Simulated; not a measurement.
An input:

Input:
```yaml
crystal:
  lattice:
    - [4.4305112547, 0.0, 0.0]
    - [0.0, 4.4305112547, 0.0]
    - [0.0, 0.0, 10.4344771559]
  atoms:
    - { symbol: La, position: [0.0, 0.0, 0.9947422885] }
    - { symbol: La, position: [0.5, 0.5, 0.4937874138] }
    - { symbol: Ga, position: [0.0, 0.5, 0.25032945] }
    - { symbol: Ga, position: [0.5, 0.0, 0.25032945] }
    - { symbol: Ga, position: [0.5, 0.0, 0.7491990914] }
    - { symbol: Ga, position: [0.0, 0.5, 0.7491990914] }
    - { symbol: Ga, position: [0.0, 0.0, 0.6204476441] }
    - { symbol: Ga, position: [0.0, 0.0, 0.3834977769] }
    - { symbol: Ga, position: [0.5, 0.5, 0.8840222217] }
    - { symbol: Au, position: [0.5, 0.5, 0.1244655723] }
kpoints:
  mp_grid: { grid: [9, 9, 4] }
  band_path:
    path:
      - [[0.0, 0.0, 0.0], [0.0, 0.5, 0.0], [0.5, 0.5, 0.0], [0.0, 0.0, 0.0], [0.0, 0.0, 0.5], [0.0, 0.5, 0.5], [0.5, 0.5, 0.5], [0.0, 0.0, 0.5]]  # Γ-X-M-Γ-Z-R-A-Z
      - [[0.0, 0.5, 0.0], [0.0, 0.5, 0.5]]  # X-R
      - [[0.5, 0.5, 0.0], [0.5, 0.5, 0.5]]  # M-A
    npoints: 12
hamiltonian:
  xc: r2scan
  pseudopotentials: { paw: { folder: ./paw }, kind: paw }
scf:
  n_extra_bands: 20
  convergence: { dr2_threshold: 0.0000000001 }
  occupations: { method: gaussian, width: 0.1 }
checkpoint: { write: metal.run }
output:
  forces: true
  stress: true
  eigenvalues: true
  cutoff_correction: 700 eV
  dos:
    e_range: [-15.0, 12.0]
    de: 0.05
    nscf_kmesh: { grid: [14, 14, 6] }
    projected: { site_lists: { cell: [Au, Ga, La] } }
```

### Question
How many symmetry operations and irreducible k-points will the run report?

### Answer
8 operations, 45 of 324 k-points.

### Question
With a cutoff of 500 eV, how many plane waves at Γ?

### Answer
5187.

It took about 13 core-minutes (a rough figure) on shared server cores.

Space group P4mm. The first step of the workflow began from a Materials Project structure, measured or hypothetical; the Crystallography Open Database copy checked does not list it. With Ga and Au taken as one species the cell has the higher symmetry I4/mmm, so it may be an ordered model of a mixed-site phase. Its standing as an ambient phase is unchecked. The r²SCAN relaxation kept the symmetry of its start; whether a distortion lowers the energy is not shown. Scalar-relativistic: spin–orbit coupling is off unless named, which matters more the heavier the elements.

Potentials: the earlier of the program's two PAW sets. The files were generated under PBE; for other functionals the program regenerates the frozen cores, and for LDA and PBEsol the local potential too.

The program is a plane-wave DFT code.
